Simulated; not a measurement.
Input:

Input:
```yaml
crystal:
  lattice:
    - [-3.1234809023, 3.1234809023, 2.7808813449]
    - [3.1234809023, -3.1234809023, 2.7808813449]
    - [3.1234809023, 3.1234809023, -2.7808813449]
  atoms:
    - { symbol: Mg, position: [0.6830891792, 0.8169108208, 0.5] }
    - { symbol: Mg, position: [0.3169108208, 0.1830891792, 0.5] }
    - { symbol: Mg, position: [0.8169108208, 0.3169108208, 0.1338216416] }
    - { symbol: Mg, position: [0.1830891792, 0.6830891792, 0.8661783584] }
    - { symbol: Pt, position: [0.25, 0.25, 0.0] }
    - { symbol: Pt, position: [0.75, 0.75, 0.0] }
kpoints:
  mp_grid: { grid: [10, 10, 10] }
basis: { xc_grid: 2 }
hamiltonian:
  xc: lda
  pseudopotentials: { kind: paw }
scf:
  occupations: { method: gaussian, width: 0.1 }
relax:
  f_tol: 0.002
  max_steps: 60
  cell: { stress_tol: 0.015 }
output: { eigenvalues: true }
```

Output (shortened):

```
Pseudopotential: Mg, paw, valence charge 10
Pseudopotential: Pt, paw, valence charge 18
Functional definition: SPW92
Crystal: 6 atoms, lattice volume = 108.523 Å³
Basis set: ecut = 420 eV, 2113 PW (Γ), exchange–correlation on 72×72×72 points (8 copies of the dense FFT grid, shifted against one another)
Bands: 46, of which v1, the nominal top of the filled ones, is band 38 counted from 1 (37 counted from 0)
Symmetry: 16 space group operations
Space group: I4/mcm (ITA 140), of the structure as read, at distance tolerance 4.8e-5 Å
k-points: 102 of 1000
SCF iter   1: F=—  HF=-32100.645918 eV  |F-HF|=—  |Δ(HF+E_count)|=         —  Δρ=6.62e-3  dr2=2.30e-2  ethr=1.77e-3  ⟨swp⟩=7.0  Hψ=17328  notcnv=0  defer=16
preconditioner: auto → Kerker (q_TF=auto, 2.571 Å⁻¹)
SCF iter   2: F=—  HF=-32100.630470 eV  |F-HF|=—  |Δ(HF+E_count)|=   1.54e-2  Δρ=2.83e-3  dr2=7.18e-3  ethr=3.02e-5  ⟨swp⟩=2.0  Hψ=8438  notcnv=0  defer=21
SCF iter   3: F=—  HF=-32100.628191 eV  |F-HF|=—  |Δ(HF+E_count)|=   2.28e-3  Δρ=8.76e-4  dr2=1.96e-3  ethr=9.45e-6  ⟨swp⟩=2.0  Hψ=6655  notcnv=0  defer=21
SCF iter   4: F=—  HF=-32100.627741 eV  |F-HF|=—  |Δ(HF+E_count)|=   4.50e-4  Δρ=3.18e-4  dr2=1.85e-4  ethr=2.58e-6  ⟨swp⟩=2.0  Hψ=5367  notcnv=0  defer=21
SCF iter   5: F=—  HF=-32100.627688 eV  |F-HF|=—  |Δ(HF+E_count)|=   5.22e-5  Δρ=1.11e-4  dr2=1.25e-5  ethr=2.43e-7  ⟨swp⟩=2.0  Hψ=5717  notcnv=0  defer=21
SCF iter   6: F=—  HF=-32100.627684 eV  |F-HF|=—  |Δ(HF+E_count)|=   4.35e-6  Δρ=2.08e-5  dr2=4.31e-7  ethr=1.64e-8  ⟨swp⟩=2.0  Hψ=5843  notcnv=0  defer=21
SCF iter   7: F=-32100.627684 eV  HF=-32100.627684 eV  |F-HF|=8.73e-11  |Δ(HF+E_count)|=   4.58e-8  Δρ=4.67e-6  dr2=2.92e-8  ethr=1.32e-10  ⟨swp⟩=8.8  Hψ=19724  notcnv=0
SCF 1 converged in 7 iterations: F = -32100.627684 eV  dr2 = 2.92e-8
relax step   1: F+E_penalty+E_count = -32100.62768409 eV  Δ(F+E_penalty+E_count) = +0.000e0 eV  max|allowed force component| = 3.775e-3 eV/Å  Δτ_max = 0.0000 Å  P = +0.015 GPa  Ω = 108.523 Å³  (7 SCF iters, dr2 threshold 1.00e-7 eV, accepted)
Crystal: 6 atoms, lattice volume = 108.629 Å³
iter 1 solved again at ethr=1.69e-7 eV; its pass at ethr=3.10e-3 eV (dr2=1.28e-4 eV) is discarded
SCF iter   1: F=—  HF=-32100.627743 eV  |F-HF|=—  |Δ(HF+E_count)|=         —  Δρ=3.11e-4  dr2=1.29e-4  ethr=1.69e-7  ⟨swp⟩=2.9  Hψ=17282  notcnv=0
preconditioner: auto → Kerker (q_TF=auto, 2.571 Å⁻¹)
SCF iter   2: F=—  HF=-32100.627722 eV  |F-HF|=—  |Δ(HF+E_count)|=   2.12e-5  Δρ=1.78e-4  dr2=4.33e-5  ethr=1.69e-7  ⟨swp⟩=1.0  Hψ=4692  notcnv=0
SCF iter   3: F=—  HF=-32100.627706 eV  |F-HF|=—  |Δ(HF+E_count)|=   1.53e-5  Δρ=3.48e-5  dr2=3.94e-6  ethr=5.70e-8  ⟨swp⟩=2.1  Hψ=7304  notcnv=0
SCF iter   4: F=—  HF=-32100.627704 eV  |F-HF|=—  |Δ(HF+E_count)|=   2.55e-6  Δρ=1.48e-5  dr2=2.93e-7  ethr=5.18e-9  ⟨swp⟩=2.6  Hψ=6742  notcnv=0
SCF iter   5: F=—  HF=-32100.627704 eV  |F-HF|=—  |Δ(HF+E_count)|=   7.52e-8  Δρ=2.52e-6  dr2=1.03e-8  ethr=3.86e-10  ⟨swp⟩=2.0  Hψ=5306  notcnv=0
SCF iter   6: F=-32100.627704 eV  HF=-32100.627704 eV  |F-HF|=4.58e-10  |Δ(HF+E_count)|=  1.82e-10  Δρ=8.34e-7  dr2=8.36e-10  ethr=4.14e-12  ⟨swp⟩=4.1  Hψ=14869  notcnv=0
SCF 2 converged in 6 iterations: F = -32100.627704 eV  dr2 = 8.36e-10
relax step   2: F+E_penalty+E_count = -32100.62770387 eV  Δ(F+E_penalty+E_count) = -1.979e-5 eV  max|allowed force component| = 7.088e-4 eV/Å  Δτ_max = 0.0037 Å  P = -0.024 GPa  Ω = 108.629 Å³  energy of the carried Pulay correction = -1.102e-5 eV  (6 SCF …
Crystal: 6 atoms, lattice volume = 108.585 Å³
iter 1 solved again at ethr=1.20e-8 eV; its pass at ethr=3.10e-3 eV (dr2=9.15e-6 eV) is discarded
SCF iter   1: F=—  HF=-32100.627716 eV  |F-HF|=—  |Δ(HF+E_count)|=         —  Δρ=7.90e-5  dr2=1.03e-5  ethr=1.20e-8  ⟨swp⟩=3.0  Hψ=19823  notcnv=0
preconditioner: auto → Kerker (q_TF=auto, 2.571 Å⁻¹)
SCF iter   2: F=—  HF=-32100.627715 eV  |F-HF|=—  |Δ(HF+E_count)|=   1.18e-6  Δρ=4.07e-5  dr2=2.33e-6  ethr=1.20e-8  ⟨swp⟩=1.9  Hψ=5097  notcnv=0
SCF iter   3: F=—  HF=-32100.627713 eV  |F-HF|=—  |Δ(HF+E_count)|=   1.38e-6  Δρ=1.27e-5  dr2=3.76e-7  ethr=3.07e-9  ⟨swp⟩=1.5  Hψ=4774  notcnv=0
SCF iter   4: F=—  HF=-32100.627713 eV  |F-HF|=—  |Δ(HF+E_count)|=   1.14e-7  Δρ=3.30e-6  dr2=1.60e-8  ethr=4.95e-10  ⟨swp⟩=2.3  Hψ=6994  notcnv=0
SCF iter   5: F=-32100.627713 eV  HF=-32100.627713 eV  |F-HF|=3.49e-10  |Δ(HF+E_count)|=   4.13e-9  Δρ=6.98e-7  dr2=6.57e-10  ethr=2.48e-12  ⟨swp⟩=4.1  Hψ=14423  notcnv=0
SCF 3 converged in 5 iterations: F = -32100.627713 eV  dr2 = 6.57e-10
relax step   3: F+E_penalty+E_count = -32100.62771313 eV  Δ(F+E_penalty+E_count) = -9.253e-6 eV  max|allowed force component| = 1.263e-4 eV/Å  Δτ_max = 0.0008 Å  P = +0.003 GPa  Ω = 108.585 Å³  energy of the carried Pulay correction = -6.477e-6 eV  (5 SCF …
Crystal: 6 atoms, lattice volume = 108.585 Å³
iter 1 solved again at ethr=1.12e-7 eV; its pass at ethr=3.10e-3 eV (dr2=8.54e-5 eV) is discarded
SCF iter   1: F=—  HF=-32100.627720 eV  |F-HF|=—  |Δ(HF+E_count)|=         —  Δρ=1.05e-6  dr2=1.61e-9  ethr=1.12e-7  ⟨swp⟩=3.0  Hψ=27927  notcnv=0
preconditioner: auto → Kerker (q_TF=auto, 2.571 Å⁻¹)
SCF iter   2: F=—  HF=-32100.627720 eV  |F-HF|=—  |Δ(HF+E_count)|=   6.81e-8  Δρ=7.71e-7  dr2=5.77e-10  ethr=2.11e-12  ⟨swp⟩=3.0  Hψ=9860  notcnv=0
SCF iter   3: F=—  HF=-32100.627720 eV  |F-HF|=—  |Δ(HF+E_count)|=  7.64e-11  Δρ=4.88e-7  dr2=2.54e-10  ethr=1.00e-12  ⟨swp⟩=1.0  Hψ=4692  notcnv=0
SCF iter   4: F=—  HF=-32100.627720 eV  |F-HF|=—  |Δ(HF+E_count)|=  7.28e-12  Δρ=2.93e-7  dr2=1.30e-10  ethr=1.00e-12  ⟨swp⟩=2.0  Hψ=5502  notcnv=0
SCF iter   5: F=—  HF=-32100.627720 eV  |F-HF|=—  |Δ(HF+E_count)|=  4.37e-11  Δρ=1.24e-7  dr2=2.32e-11  ethr=1.00e-12  ⟨swp⟩=1.0  Hψ=4692  notcnv=0
SCF iter   6: F=-32100.627720 eV  HF=-32100.627720 eV  |F-HF|=3.64e-12  |Δ(HF+E_count)|=  7.28e-12  Δρ=1.15e-8  dr2=1.71e-13  ethr=1.00e-12  ⟨swp⟩=4.5  Hψ=19184  notcnv=0
SCF 4 converged in 6 iterations: F = -32100.627720 eV  dr2 = 1.71e-13
relax step   4: F+E_penalty+E_count = -32100.62771976 eV  Δ(F+E_penalty+E_count) = -6.630e-6 eV  max|allowed force component| = 1.227e-4 eV/Å  Δτ_max = 0.0000 Å  P = +0.003 GPa  Ω = 108.585 Å³  stress off target by 5.69e-3 GPa  SCF on the basis re-selected at …
basis re-selected at this cell: Δ(F+E_penalty+E_count) = -6.630e-6 eV, ΔP =  0.000 GPa vs the last step
the relaxation is at rest under the 16 symmetry operations that the run kept from its start: a minimum is not shown …
SCF converged after 6 iterations
Stability not checked: this state was not tested for a lower state beside it, because too few of the mixer's solves of this state at the end of the SCF gave a …
Free energy (F): -32100.627720 eV
Harris-Foulkes:  -32100.627720 eV  (|F-HF|=3.64e-12)
Internal energy: -32100.620364 eV  (E = F + TS)
E sigma→0 (E₀):  -32100.624042 eV
Entropy (-TS):   -0.007356 eV (-1.226 meV/atom)
Fermi energy:    11.093780 eV
--- Per-component energies (eV) ---
  E_band       = -1894.648845
  E_kinetic    = 1589.428048
  E_local      = -10845.826120  (includes V_loc(G=0)·N_el)
  E_nonlocal   = 797.857185
  E_hartree    = 4014.559368
  E_xc         = -640.057314
  E_vxc        = -760.553202  (∫ρ·V_xc dr)
  E_paw        = -19440.094235  (= ΣΔE_a)
  E_vpaw       = -704.673867  (= ΣTr[D̂ρ^β])
  E_aug_tail   = 0.000348  (compensation charges beyond the density's cutoff)
  E_ewald      = -7578.017301
  E_core_change = 1.529656  (= ΣΔE_core)
  E_smearing   = -0.007356  (= −TS)
  E_closure    =  0.000000  (closes the sum)
  Σ components = -32100.627720   (vs F -32100.627720, Δ=0.00e0)
  [band-id]    e_kinetic+e_local+e_nonlocal+2·e_hartree+e_vxc+e_vpaw+e_augmentation_tail = -1894.648870   (vs E_band -1894.648845, Δ=-2.57e-5)
--- Forces (eV/Å), atoms counted from 1 ---
  atom   1  Mg     0.00012268    -0.00012268     0.00000000
  atom   2  Mg    -0.00012268     0.00012268     0.00000000
  atom   3  Mg     0.00012268     0.00012268     0.00000000
  atom   4  Mg    -0.00012268    -0.00012268     0.00000000
  atom   5  Pt     0.00000000     0.00000000     0.00000000
  atom   6  Pt     0.00000000     0.00000000     0.00000000
  max |Σ_I F_I| component: 1.13e-17 eV/Å
--- Stress (GPa, compression-positive) ---
        0.001875       0.000000       0.000000
        0.000000       0.001875       0.000000
        0.000000       0.000000       0.005691
  P = ⅓ Tr σ = 0.0031 GPa (0.031 kbar)
--- Band table (eV; the first three rows and the last of 102) ---
  k-point 0: bands = ["-87.4130", "-87.4023", "-63.7010", "-63.6989", "-63.6972", "-63.6972", "-41.6856", "-41.5489", "-41.5489", "-41.5257", "-41.5257", "-41.4412", "-31.1846", "-31.1721", "-31.1692", "-31.1692", "-31.1435", "-31.1435", "-31.1191", …
  k-point 1: bands = ["-87.4130", "-87.4023", "-63.7009", "-63.6990", "-63.6973", "-63.6972", "-41.6855", "-41.5489", "-41.5488", "-41.5257", "-41.5256", "-41.4411", "-31.1840", "-31.1730", "-31.1692", "-31.1687", "-31.1436", "-31.1435", "-31.1191", …
  k-point 2: bands = ["-87.4130", "-87.4023", "-63.7007", "-63.6991", "-63.6974", "-63.6972", "-41.6854", "-41.5489", "-41.5487", "-41.5257", "-41.5254", "-41.4411", "-31.1825", "-31.1747", "-31.1691", "-31.1684", "-31.1440", "-31.1438", "-31.1188", …
  k-point 101: bands = ["-87.4129", "-87.4023", "-63.6996", "-63.6996", "-63.6984", "-63.6969", "-41.6846", "-41.5484", "-41.5484", "-41.5248", "-41.5248", "-41.4410", "-31.1838", "-31.1712", "-31.1712", "-31.1676", "-31.1495", "-31.1419", "-31.1175", …
--- Relaxed structure (3 steps of the walk, 3 accepted, 1 SCFs on fresh bases) ---
  F+E_penalty+E_count = -32100.62771976 eV   max|allowed force component| = 1.227e-4 eV/Å   (the final SCF, on the basis selected at the relaxed cell)
  cell:  # Å, volume = 108.5851 Å³
    - [-3.123792534977705, 3.123792534977705, 2.781928190517897]
    - [3.123792534977705, -3.123792534977705, 2.781928190517897]
    - [3.123792534977705, 3.123792534977705, -2.781928190517897]
  atoms:
    - { symbol: Mg, position: [0.6834181306617028, 0.8165818693382972, 0.5] }
    - { symbol: Mg, position: [0.3165818693382972, 0.18341813066170282, 0.5] }
    - { symbol: Mg, position: [0.8165818693382971, 0.3165818693382971, 0.13316373867659442] }
    - { symbol: Mg, position: [0.18341813066170284, 0.6834181306617025, 0.8668362613234054] }
    - { symbol: Pt, position: [0.24999999999999997, 0.24999999999999997, 0.0] }
    - { symbol: Pt, position: [0.7499999999999999, 0.7499999999999999, 0.0] }
```

Cost: about 60 core-seconds (a rough figure) on shared cores.

The first step of the workflow began from a Materials Project structure, measured or hypothetical; the Crystallography Open Database copy checked does not list it. Whether it is the stable phase at ambient conditions was not checked. The cell was relaxed with LDA under the symmetry of its start; whether a distortion lowers the energy is not shown. The run is not spin-polarised. Spin–orbit coupling is left out wherever it is not named.

Potentials: the later of the program's two PAW sets.

The program is a plane-wave DFT code.
